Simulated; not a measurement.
# Where the states of ThPb lie

```yaml
crystal:
  lattice:
    - [-2.35514, 2.35514, 5.57977]
    - [2.35514, -2.35514, 5.57977]
    - [2.35514, 2.35514, -5.57977]
  atoms:
    - { symbol: Th, position: [0.50000, 0.50000, 0.00000] }
    - { symbol: Th, position: [0.25000, 0.75000, 0.50000] }
    - { symbol: Pb, position: [0.75000, 0.25000, 0.50000] }
    - { symbol: Pb, position: [0.00000, 0.00000, 0.00000] }
```

Conventional cell: a = 4.710 Å, b = 4.710 Å, c = 11.160 Å, α = 90.00°, β = 90.00°, γ = 90.00°. Th (atom 1) has 8 Pb at 3.33 to 3.65 Å and 4 Th at 3.65 Å as nearest neighbours. Pb (atom 3) is surrounded by 8 Th at 3.33 to 3.65 Å and 4 Pb at 3.65 Å.

Structure from Materials Project entry mp-672388 (possibly hypothetical), not relaxed further.

Spin–orbit coupling is left out, though it moves levels of the heavy atoms by tenths of an eV or more.

Theory: DFT, PBEsol, all-electron LAPW, scalar-relativistic.

Settings: a Γ-centred 12×12×12 k mesh, Fermi–Dirac smearing of 0.03 eV, basis error target 1 meV/atom, no spin polarisation.

(1) Which of the resolved shells contributes most within 0.3 eV of the Fermi level?

(2) Where is the centre of the filled Th 5f states between -14 eV and the top of the filled states?

(3) Tabulate the density of states.

Results:

(1) Th 6d, with 53 % of all states there; Th 5f follows with 26 %.

(2) -1.22 eV from the Fermi level.

(3) States per eV and cell, averaged over 0.4 eV, from -4.6 to 1.6 eV, with energies (bin centres) from the Fermi level; empty bins are left out. The partial columns, the largest 4 alone, are projections on Löwdin-orthogonalised atomic shells (those that the program's projection atoms carry: the occupied ones and, for some elements, an empty d or f shell; other empty shells have no column), summed over atoms of an element. Weights on diffuse s and p shells depend on that basis and aren't pure angular character.
| E (eV) | total | Th 5f | Th 6d | Pb 6p | Th 7s |
| --- | --- | --- | --- | --- | --- |
| -4.5 | 0.02 | 0.00 | 0.00 | 0.01 | 0.00 |
| -4.1 | 0.50 | 0.00 | 0.11 | 0.25 | 0.10 |
| -3.7 | 1.08 | 0.01 | 0.24 | 0.53 | 0.20 |
| -3.3 | 2.12 | 0.04 | 0.57 | 1.06 | 0.30 |
| -2.9 | 3.44 | 0.09 | 1.07 | 1.76 | 0.32 |
| -2.5 | 2.59 | 0.10 | 0.88 | 1.32 | 0.16 |
| -2.1 | 3.15 | 0.14 | 1.48 | 1.30 | 0.09 |
| -1.7 | 4.95 | 0.26 | 2.35 | 1.91 | 0.18 |
| -1.3 | 3.81 | 0.28 | 1.80 | 1.44 | 0.11 |
| -0.9 | 2.63 | 0.25 | 1.19 | 0.92 | 0.10 |
| -0.5 | 3.25 | 0.51 | 1.53 | 0.93 | 0.11 |
| -0.1 | 3.56 | 0.80 | 1.94 | 0.57 | 0.11 |
| 0.3 | 6.04 | 2.06 | 2.89 | 0.64 | 0.20 |
| 0.7 | 7.43 | 4.12 | 2.15 | 0.80 | 0.14 |
| 1.1 | 9.60 | 7.14 | 1.69 | 0.40 | 0.09 |
| 1.5 | 15.49 | 12.92 | 1.75 | 0.35 | 0.11 |

Timing: a run of the calculation behind this (4 atoms in its input) needed 5.1 min of wall time on one thread (processor not recorded). The program was a development build.
